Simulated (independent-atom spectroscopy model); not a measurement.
## Electron backscattering and penetration of BaCaCeZrO₆

Material: BaCaCeZrO₆, density 5.432 g/cm³ (from a DFT-relaxed cell). Simulated by single-scattering Monte Carlo in a thick homogeneous target (6000 tracks per energy, so values carry statistical noise): Dirac partial-wave elastic cross sections of free atoms and continuous slowing down by the Joy-Luo formula, without straggling or secondary electrons. Tracks are followed down to 3 % of the beam energy or 100 eV, whichever is larger.

Beam tilt 70° from the normal.

| beam (keV) | backscatter coefficient | mean exit energy / beam energy | depth holding 99 % of tracks (nm) | median deposition depth (nm) | radius holding 90 % of exits (nm) |
| --- | --- | --- | --- | --- | --- |
| 5 | 0.59 | 0.79 | 160 | 37 | 100 |
| 15 | 0.61 | 0.83 | 910 | 230 | 540 |
| 30 | 0.62 | 0.83 | 2900 | 730 | 1700 |

Run: 0.92 s of CPU time on 1 thread of Intel(R) Xeon(R) Processor @ 2.60GHz (shared host), peak memory 0.87 GiB.
